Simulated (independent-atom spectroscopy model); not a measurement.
Electron backscattering and penetration of Cd₂H₂SO₆

Material: Cd₂H₂SO₆, density 4.57 g/cm³ (from a DFT-relaxed cell). Monte Carlo simulation with 6000 electron tracks, free-atom Dirac elastic cross sections and the Joy-Luo stopping power; no straggling, secondaries or channelling.

Input settings:

```yaml
task: "sem"
elements: ["Cd", "H", "S", "O"]
counts: [2, 2, 1, 6]
density: 4.57   # g/cm^3
beam_energy: [7, 20, 30]   # keV
tilt: 70   # deg
```

Beam tilt 70° from the normal.

```
beam (keV)  backscatter coefficient  mean exit energy / beam energy  depth holding 99 % of tracks (nm)  median deposition depth (nm)  radius holding 90 % of exits (nm)
         7                     0.56                            0.79                                300                            72                                200
        20                     0.59                            0.81                               1700                           420                               1000
        30                     0.60                            0.82                               3300                           840                               2100
```

Run: 1.0 s of CPU time on 1 thread of Intel(R) Xeon(R) Processor @ 2.60GHz (shared host), peak memory 0.87 GiB.
